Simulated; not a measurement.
## BaTa2Cu and its competing phases

Theory: DFT PBE, scalar-relativistic, plane waves, PAW. All cells share a 420 eV cutoff and Γ-centred k meshes spaced at most about 0.3 Å⁻¹ (about 0.25 or finer for metals, 2π included). No spin polarisation.

Energies over the elements count from the elements' standard structures at the same level, with no fitted energy shifts.

These are static total energies at zero pressure. Spin–orbit coupling, which can matter for Ta, is left out.

The competitors are the elements and 3 reference phases of this chemical system (from databases or known types: BaCu, BaCu13, Ta3Cu), relaxed at the same level; other known phases may be missing.

The candidate was reached from: close-packed layers stacked ABAB.

```
Ba Ta Cu
1.0
     3.03093    0.00000    0.00000
    -1.51546    2.62486    0.00000
     0.00000    0.00000   10.54444
Ba Ta Cu
1 2 1
Direct
  0.00000 0.00000 0.00000
  0.66667 0.33333 0.70218
  0.66667 0.33333 0.29782
  0.00000 0.00000 0.50000
```

Q: Where does it stand against these competitors?

A: Not stable. Its formation energy is 0.934 eV/atom. The lowest competing mixture at this composition is this:

| phase | space group | source | share of atoms | ΔE_f (eV/atom) |
| --- | --- | --- | --- | --- |
| Ta | - | element | 0.5000 | -0.0011 |
| BaCu | P6_3/mmc (No. 194) | Materials Project | 0.5000 | -0.084 |

The lowest database cell of Ta (-0.0011) lies slightly below the reference, hence the non-zero entry.

The mixture lies at -0.043 eV/atom, and the candidate lies 0.98 eV/atom above it. The candidate matches no cell in the subsets of the Crystallography Open Database and the Materials Project at hand. A phase this far over the hull is unlikely to be made.
